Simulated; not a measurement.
Relaxed-ion elastic tensor of TaTe (CsCl type, Pm-3m) in GPa (Voigt order), r²SCAN (plane waves, PAW); density 12.98 g/cm³, 19.73 Å³ per atom.

```csv
,1,2,3,4,5,6
1,264,98.6,98.6,0.0,0.0,0.0
2,98.6,264,98.6,0.0,0.0,0.0
3,98.6,98.6,264,0.0,0.0,0.0
4,0.0,0.0,0.0,102,0.0,0.0
5,0.0,0.0,0.0,0.0,102,0.0
6,0.0,0.0,0.0,0.0,0.0,102
```

Q: Is the crystal mechanically stable?

A: Yes: the smallest eigenvalue of C is 102 GPa.

Q: Work out the Voigt, Reuss and Hill averages.

A: K_V = 154, K_R = 154, K_H = 154; G_V = 94.2, G_R = 93.3, G_H = 93.8 GPa.

Q: Give Young's modulus, Poisson's ratio, Pugh's ratio and the universal anisotropy index.

A: E = 9KG/(3K + G) = 234 GPa; ν = 0.25; K/G = 1.64 (brittle by the Pugh limit of 1.75); A_U = 5G_V/G_R + K_V/K_R − 6 = 0.05.

Q: Estimate the sound speeds and the Debye temperature.

A: v_l = √((K + 4G/3)/ρ) = 4630 m/s, v_t = √(G/ρ) = 2690 m/s, mean 2980 m/s; Θ = (h/k)(3n/4πV)^(1/3) v_m = 329 K.

Q: Give the Zener ratio and Young's modulus along [100], [110] and [111].

A: A = 2C44/(C11 − C12) = 1.23; 1/E = S11 − 2(S11 − S12 − S44/2)Γ with Γ = 0, 1/4, 1/3 gives 211, 239, 250 GPa.

Q: Solve the Christoffel equation for the three sound speeds along [100], [110], [111].

A: Eigenvalues of C_ijkl n_j n_l equal ρv². In km/s, slowest first: [100] 2.80, 2.80, 4.51; [110] 2.53, 2.80, 4.67; [111] 2.62, 2.62, 4.72.

The start of the workflow was typed in or built on a structure type; neither database checked (COD, Materials Project) lists it. Whether it is the stable phase at ambient conditions was not checked. The cell was relaxed with r²SCAN under the symmetry of its start; whether a distortion lowers the energy is not shown. The run is not spin-polarised. Its formation energy is positive at this level, so the cell may be metastable or incomplete. With an odd number of electrons in the cell and no spin polarisation, the count alone makes it a metal. As this level gives no gap, shear constants depend on the k-mesh and smearing (Fermi–Dirac, 0.1 eV here). On the denser mesh and wider smearing of the elastic run this cell carries a stress of 0.3 GPa. Scalar-relativistic: spin–orbit coupling is off unless named, which matters more the heavier the elements.

Potentials: the earlier of the program's two PAW sets. The files were generated under PBE; for other functionals the program regenerates the frozen cores, and for LDA and PBEsol the local potential too.
